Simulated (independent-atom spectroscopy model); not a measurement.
# Microprobe k-ratios of NdBrO

Material: NdBrO, density 6.488 g/cm³ (from a cell in the Crystallography Open Database). k-ratios are calculated against notional pure-element standards by Monte Carlo with 8000 tracks; absorption is included, secondary fluorescence is not, and H to Be give no line. Absorption of lines under 1 keV comes from tables that are poor there, so their k-ratios are uncertain by tens of per cent; lines near an edge of the matrix are ill-defined too.

Beam 10 keV at normal incidence, take-off angle 52.5°.

```
 line  mass share (%)  k-ratio  k / mass fraction  escaping fraction  mean depth (nm)
Nd Lα            60.1    0.546               0.91               0.98               89
Br Lα            33.3    0.263               0.79               0.68              140
 O Kα             6.7   0.0587               0.88               0.53              150
```

Run: 0.51 s of CPU time on 1 thread of Intel(R) Xeon(R) Processor @ 2.60GHz (shared host), peak memory 0.87 GiB. The time includes the standards where they had not yet been cached.
